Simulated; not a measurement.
Hf$_{2}$Si:
```
Hf2Si
1.0
   -3.29148     3.29148     2.59683
    3.29148    -3.29148     2.59683
    3.29148     3.29148    -2.59683
Hf Si
4 2
Direct
  0.34311   0.15689   0.50000
  0.65689   0.84311   0.50000
  0.15689   0.65689   0.81379
  0.84311   0.34311   0.18621
  0.25000   0.25000   0.00000
  0.75000   0.75000   0.00000
```

Relaxed with PBE. Special points in fractions of this cell's reciprocal vectors: Γ (0.000, 0.000, 0.000); X (0.000, 0.000, 0.500); M (-0.500, 0.500, 0.500); Z (0.406, 0.406, -0.406); Z0 (-0.406, 0.594, 0.406); P (0.250, 0.250, 0.250); N (0.000, 0.500, 0.000).

Question: List the band energies nearest the Fermi level at these points for PBE (plane waves, PAW).

Answer: In eV from the Fermi level; about four levels below and three above (degenerate sets whole), none deeper than 8.9 eV; points with the same levels are listed once.

```csv
k,below,above
Γ,-1.26 -1.26 -1.00 -0.90,2.02 2.03 2.05
X,-1.42 -1.08 -0.68 -0.47,1.30 1.33 1.65
M,-2.00 -2.00 -0.87 -0.44,0.04 0.32 0.38 0.38
Z,-1.99 -1.99 -1.01 -0.28 -0.03,0.54 0.54 0.76
P,-0.79 -0.79 -0.63 -0.63,0.25 0.25 2.13 2.13
N,-0.73 -0.73 -0.50 -0.50,0.18 0.18 1.97 1.97
```

Space group I4/mcm. The workflow started from a Materials Project entry (that database holds measured and hypothetical structures alike); the Crystallography Open Database copy checked does not list it. Its standing as an ambient phase is unchecked. The PBE relaxation kept the symmetry of its start; whether a distortion lowers the energy is not shown. The run is not spin-polarised. Scalar-relativistic: spin–orbit coupling is off unless named, which matters more the heavier the elements.

Potentials: the earlier of the program's two PAW sets.
